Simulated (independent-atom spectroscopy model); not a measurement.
# Angle-resolved photoemission from 3 nm HfN on SiO₂

Calculated: angle-resolved photoelectron peak ratio of a uniform film on a substrate, with effective attenuation lengths from TPP-2M inelastic mean free paths (nominal band gaps) corrected for elastic scattering by the single-scattering albedo, Dirac-Hartree-Slater cross sections, magic-angle geometry in the dipole approximation. Angles are from the surface normal. Film HfN (12.15 g/cm³) on SiO₂ (2.2 g/cm³), photon energy 1486.7 eV, peaks Hf 4d5/2 (film) and O 1s (substrate).

Attenuation lengths: 1.56 nm for the film peak in the film, 1.24 nm for the substrate peak in the film and 2.59 nm in the substrate.

The ratio is R = R∞·[1 − exp(−d/(L_f cos θ))]/exp(−d/(L_s cos θ)), with L_f and L_s the first two lengths and R∞ = 1.571 the ratio of the bulk signals, which holds the third.

```
emission angle (°)  film/substrate ratio
                 0                  15.1
                10                  15.8
                20                  18.0
                30                  23.0
                40                  34.1
                45                  45.1
                50                  64.6
                55                   103
```
